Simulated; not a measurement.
Field gradients of Cs2MgP4H8O16 from run to run

Cell of run 1: a computed structure from the Materials Project (it need not be an observed phase).

```cif
data_Cs2MgP4H8O16
_symmetry_space_group_name_H-M 'P-1'
_symmetry_Int_Tables_number 2
_cell_length_a 7.0813
_cell_length_b 7.5292
_cell_length_c 8.0326
_cell_angle_alpha 83.508
_cell_angle_beta 68.927
_cell_angle_gamma 87.691
loop_
_atom_site_label
_atom_site_type_symbol
_atom_site_symmetry_multiplicity
_atom_site_Wyckoff_symbol
_atom_site_fract_x
_atom_site_fract_y
_atom_site_fract_z
Cs Cs 2 i 0.0901 0.7009 0.2793
Mg Mg 1 h 0.5000 0.5000 0.5000
H4 H 2 i 0.1072 0.2487 0.0891
H5 H 2 i 0.6110 0.6980 0.1564
H6 H 2 i 0.6296 0.8231 0.2983
H7 H 2 i 0.2716 0.0273 0.4519
P12 P 2 i 0.3735 0.2512 0.2374
P13 P 2 i 0.7789 0.1948 0.2488
O16 O 2 i 0.9779 0.1983 0.0785
O17 O 2 i 0.3048 0.3160 0.0825
O18 O 2 i 0.6156 0.2177 0.1458
O19 O 2 i 0.5746 0.7088 0.2861
O20 O 2 i 0.2740 0.0628 0.3226
O21 O 2 i 0.7429 0.0102 0.3542
O22 O 2 i 0.7633 0.3522 0.3546
O23 O 2 i 0.3355 0.3744 0.3821
```

One atom of each set is listed.

All runs are DFT with the program (plane waves and PAW, scalar-relativistic unless spin–orbit coupling is named, Γ-centred meshes, Fermi–Dirac smearing where given) in this cell.

Run 1: PBE, atoms as given; 420 eV, 4×3×4 k-points, smearing 0.02 eV.
Run 2: r2SCAN, atoms as given; 500 eV, 4×3×4 k-points, smearing 0.02 eV.
Run 3: PBE, gradients read without the response of the cores, atoms as given; 420 eV, 4×3×4 k-points, smearing 0.02 eV.

```tsv
run	O16 V_zz (η)	O18 V_zz (η)	O19 V_zz (η)
1	11.50 (0.79)	12.62 (0.59)	-14.16 (0.73)
2	?	?	?
3	11.82 (0.79)	12.98 (0.59)	-14.54 (0.73)
```

V_zz in 10²¹ V/m²; 3 of the 16 sets of like atoms are followed.

Question: Estimate the row of run 2.

Answer: O16: 11.67 (0.79); O18: 12.80 (0.60); O19: -14.48 (0.74). It lies nearest to run 3, from whose tensors on these sites it differs by 0.18 at most (largest principal value of the difference, on O18). Taken one at a time, the response of the cores moves the tensors on these sites by up to 0.38 (largest principal value of the change, on O19), the functional (r2SCAN with its higher cutoff) by 0.32 (O19).

In runs 1, 2, 3 the atoms aren't at the calculated equilibrium (largest force 0.28, 0.67, 0.28 eV/Å).

Run times: 3 timed runs behind this (inputs of 31 atoms) took 2.1 to 4.3 min of wall time each, on one thread of Arm Neoverse V1. Launch command: `dft run input.yaml --threads 1 --pin off --max-ram 3072MiB --backend cpu --events-out ev --progress --plain --runs-dir out`. The hosts were shared, so the times are rough. The program was a development build.
